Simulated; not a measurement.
RbI:
```xyz
2
Lattice="0.0000 3.5523 3.5523 3.5523 0.0000 3.5523 3.5523 3.5523 0.0000" Properties=species:S:1:pos:R:3 pbc="T T T"
Rb     0.0000     0.0000     0.0000
I      3.5523     3.5523     3.5523
```

Relaxed with LDA.

**Question.** Decompose the optical modes at the zone centre into irreducible representations, and say which are infrared and Raman allowed.

**Answer.** Point group m-3m: Γ_opt = T1u. Infrared: T1u. Raman: none.

**Question.** Assign frequencies (DFPT, the unnamed program at the LDA level (PAW); without the LO–TO term).

**Answer.** T1u 85 cm⁻¹.

Space group Fm-3m (rock salt). The LDA relaxation kept the symmetry of its start; phonons on a q-mesh show no instability. Scalar-relativistic: spin–orbit coupling is off unless named, which matters more the heavier the elements.

Potentials: the later of the program's two PAW sets.
